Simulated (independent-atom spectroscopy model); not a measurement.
Calculated: specular X-ray reflectivity by Parratt recursion with Névot-Croce roughness and Henke factors; no beam divergence or background; θ is the grazing angle of incidence, not 2θ. Photon energy 6930.3 eV (λ = 1.7890 Å).

Problem. A film of Au lies on Si (density 2.33 g/cm³, roughness 0.39 nm). What thickness, density and surface roughness give this curve?

(θ (°), log₁₀ R): (0.100, -0.02), (0.150, -0.03), (0.200, -0.04), (0.250, -0.05), (0.300, -0.06), (0.350, -0.08), (0.400, -0.10), (0.450, -0.13), (0.500, -0.16), (0.550, -0.23), (0.600, -0.40), (0.650, -0.78), (0.700, -0.87), (0.750, -1.28), (0.800, -1.49), (0.850, -1.33), (0.900, -1.62), (0.950, -2.20), (1.000, -1.85), (1.050, -1.76), (1.100, -2.11), (1.150, -2.73), (1.200, -2.27), (1.250, -2.11), (1.300, -2.36), (1.350, -3.06), (1.400, -2.78), (1.450, -2.45), (1.500, -2.54), (1.550, -3.06), (1.600, -3.43), (1.650, -2.86), (1.700, -2.75), (1.750, -3.01), (1.800, -3.73), (1.850, -3.43), (1.900, -3.05), (1.950, -3.08), (2.000, -3.51), (2.050, -4.11), (2.100, -3.51), (2.150, -3.29), (2.200, -3.43), (2.250, -4.00), (2.300, -4.19), (2.350, -3.65), (2.400, -3.55), (2.450, -3.80), (2.500, -4.45), (2.550, -4.24)

Solution. The curve was made with thickness 21 nm, density 16.79 g/cm³ and roughness 0.3 nm. In a fit the fringe spacing fixes the thickness, the fringe contrast, and the critical angle where the film's is the higher one, the density, and the decay at high angle the roughness. Three successive clear minima on this grid, from 2.05° to 2.5°, give λ/(2Δsin θ) ≈ 23 nm without a refraction correction.
